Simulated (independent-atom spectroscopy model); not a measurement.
X-ray reflectivity of Ir / GaAs

Model calculation of the specular X-ray reflectivity by Parratt recursion with Névot-Croce roughness and Henke factors; no beam divergence or background; θ is the grazing angle of incidence, not 2θ. Photon energy 17479.3 eV; layers from the top.

```csv
layer,density (g/cm³),thickness (nm),roughness of its top (nm)
Ir,19.15,1.63,0.54
GaAs,5.32,substrate,0.28
```

```
θ (°)  log₁₀ R
  0.1    -0.06
 0.15    -0.31
  0.2    -0.80
 0.25    -1.08
  0.3    -1.30
 0.35    -1.50
  0.4    -1.69
 0.45    -1.87
  0.5    -2.04
 0.55    -2.22
  0.6    -2.40
 0.65    -2.58
  0.7    -2.77
 0.75    -2.97
  0.8    -3.17
 0.85    -3.39
  0.9    -3.62
 0.95    -3.85
    1    -4.10
 1.05    -4.34
  1.1    -4.58
 1.15    -4.79
  1.2    -4.94
 1.25    -5.05
  1.3    -5.12
 1.35    -5.17
  1.4    -5.22
 1.45    -5.27
  1.5    -5.33
 1.55    -5.40
  1.6    -5.48
 1.65    -5.57
  1.7    -5.67
 1.75    -5.78
  1.8    -5.88
 1.85    -5.99
  1.9    -6.11
 1.95    -6.22
    2    -6.34
 2.05    -6.45
  2.1    -6.57
 2.15    -6.68
  2.2    -6.80
 2.25    -6.91
  2.3    -7.02
 2.35    -7.14
  2.4    -7.25
 2.45    -7.37
  2.5    -7.48
 2.55    -7.60
```

The reflectivity stays below one half from 0.15° on. Away from its ends the grid shows no minima deeper than 0.02 in log₁₀ R, and log₁₀ R is -7.6 at 2.55°.
